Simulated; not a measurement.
MgS (rock salt), conventional cell a = b = c = 5.182 Å, α = β = γ = 90.00°. The calculation uses the primitive cell of 2 atoms, to which meshes and values per cell refer.

The relaxed cell is deformed in two ways at once: its volume V is scaled, and at that volume it is stretched along z (the c axis of the conventional cell) so that c/a changes. Fractional atomic positions are held.

Computed with PBEsol (plane waves to 420 eV, PAW, scalar-relativistic). k mesh 11×11×11 (Γ-centred), Fermi-Dirac smearing 0.05 eV. Energies are smeared free energies. MgS was relaxed with its symmetry unable to fall. The relaxation of MgS began in P3_121 and ended in this group.

Changes of ΔE (kJ/mol of atoms) from the point V/V₀ = 1.000, (c/a)/(c/a)₀ = 1.000 when one coordinate moves alone (two changes are said to add if the coupling is within 5 % of the smaller one, nearly so within 20 %):

| point | change |
|---|---|
| V/V₀ = 1.000, (c/a)/(c/a)₀ = 0.920 | 2.972 |
| V/V₀ = 1.000, (c/a)/(c/a)₀ = 0.960 | 0.677 |
| V/V₀ = 0.960, (c/a)/(c/a)₀ = 1.000 | 0.699 |
| V/V₀ = 0.980, (c/a)/(c/a)₀ = 1.000 | 0.168 |
| V/V₀ = 1.020, (c/a)/(c/a)₀ = 1.000 | 0.159 |
| V/V₀ = 1.040, (c/a)/(c/a)₀ = 1.000 | 0.615 |
| V/V₀ = 1.000, (c/a)/(c/a)₀ = 1.040 | 0.578 |
| V/V₀ = 1.000, (c/a)/(c/a)₀ = 1.080 | 2.165 |

Task: Do the two effects add at V/V₀ = 1.040, (c/a)/(c/a)₀ = 0.960? Give the computed change.

Result: The sum of the single changes is 0.615 + (0.677) = 1.292; the calculation gives 1.181, so the coupling contributes -0.111 (under 20 % of the smaller single change, nearly additive).

Task: Do the two effects add at V/V₀ = 1.040, (c/a)/(c/a)₀ = 1.080? Give the computed change.

Result: The sum of the single changes is 0.615 + (2.165) = 2.780; the calculation gives 2.407, so the coupling contributes -0.373 (over 20 % of the smaller single change, not additive).

Task: Do the two effects add at V/V₀ = 1.020, (c/a)/(c/a)₀ = 0.960? Give the computed change.

Result: The sum of the single changes is 0.159 + (0.677) = 0.836; the calculation gives 0.779, so the coupling contributes -0.057 (over 20 % of the smaller single change, not additive).

(Under strain, the slope of the energy per volume gives the stress and its curvature an elastic modulus.)
